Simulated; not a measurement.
Starting cell, VN (rock salt):

```yaml
crystal:
  lattice:
    - [0.00000, 2.05846, 2.05846]
    - [2.05846, 0.00000, 2.05846]
    - [2.05846, 2.05846, 0.00000]
  atoms:
    - { symbol: N, position: [0.00000, 0.00000, 0.00000] }
    - { symbol: V, position: [0.50000, 0.50000, 0.50000] }
```

In this cell atom 2 (V, nearest neighbour N at 2.058 Å; its periodic images, 2.9 Å or more away, move with it) is moved by u·(0.707, 0.707, 0.000) + v·(0.000, 0.000, 1.000); the rest is frozen.

These are PBE (plane waves to 420 eV, PAW, scalar-relativistic) values and carry that method's errors. k mesh 16×16×16 (Γ-centred), Fermi-Dirac smearing 0.05 eV. E stands for the smeared free energy. With partly filled bands, energies and forces of such displacements shift with the k mesh and the smearing. The PAW data are the program's earlier set. VN is run without spin polarisation. VN was relaxed with its symmetry unable to fall. ΔE is measured from the undisplaced structure. Axes are in Å.

Problem. Predict the ΔE (eV/cell) at all points of the grid u = -0.310, -0.155, 0.000, 0.155, 0.310 by v = -0.310, -0.155, 0.000, 0.155, 0.310.

Solution. ΔE (eV/cell), with u across and v down:

```
v \ u   -0.310  -0.155  0.000  0.155  0.310
------  ------  ------  -----  -----  -----
-0.310   0.710   0.463  0.382  0.463  0.710
-0.155   0.417   0.154  0.072  0.154  0.417
0.000    0.344   0.071  0.000  0.071  0.344
0.155    0.417   0.154  0.072  0.154  0.417
0.310    0.710   0.463  0.382  0.463  0.710
```

(For displaced atoms, the force is minus the slope of the energy, and its curvature is a force constant, which sets phonon frequencies.)
